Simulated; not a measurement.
MgO (space group Pm-3n)

```xyz
12
Lattice="5.5904 0.0000 0.0000 0.0000 5.5904 0.0000 0.0000 0.0000 5.5904" Properties=species:S:1:pos:R:3 pbc="T T T"
Mg     1.3976     0.0000     2.7952
Mg     4.1928     0.0000     2.7952
Mg     2.7952     4.1928     0.0000
Mg     2.7952     1.3976     0.0000
Mg     0.0000     2.7952     4.1928
Mg     0.0000     2.7952     1.3976
O      1.3976     2.7952     0.0000
O      4.1928     2.7952     0.0000
O      0.0000     4.1928     2.7952
O      0.0000     1.3976     2.7952
O      2.7952     0.0000     4.1928
O      2.7952     0.0000     1.3976
```

This relaxed cell (volume V₀) is scaled evenly in all directions, its shape held. Symmetry pins the atoms to their sites.

Level of theory: PBEsol (plane waves to 420 eV, PAW, scalar-relativistic). k mesh 5×5×5 (Γ-centred), Fermi-Dirac smearing 0.05 eV. Energies are smeared free energies. Compression counts positive. MgO was relaxed with its symmetry unable to fall. This structure of MgO comes from the Materials Project and wasn't matched to a measured cell, so whether it has been observed is unchecked; the measured ambient cells at hand have space group No. 225. The zero of ΔE is the relaxed starting cell.

```csv
V (Å³/atom),ΔE (meV/atom)
13.104,52.4
13.346,35.3
13.589,21.9
13.832,withheld
14.074,5.2
14.317,1.2
14.560,0.0
14.802,1.2
15.045,4.6
15.288,10.2
15.530,17.6
15.773,26.7
16.016,37.5
```

Q: Fit a third-order Birch-Murnaghan form (E₀, V₀, B₀, B₀′ free) to the given rows and predict ΔE at V = 13.832.

A: Least squares on the 12 given rows: ΔE = E₀ + (9V₀B₀/16)·y²·[2 + (B₀′ − 4)y], y = (V₀/V)^(2/3) − 1, with V₀ = 14.558 Å³/atom, B₀ = 96.78 GPa (160.2 GPa = 1 eV/Å³; the term in eV is multiplied by 1000), B₀′ = 4.07, E₀ = 0.00 meV/atom; root-mean-square residual 0.03 meV/atom. At 13.832 the fit gives 11.9 meV/atom; the calculation gives 12.0 meV/atom, so the interpolation is off by -0.1 (-0.8 %). For the pressure the fit gives 5.5 GPa against the computed 5.5 GPa.

(Under strain, the slope of the energy per volume gives the stress and its curvature an elastic modulus.)
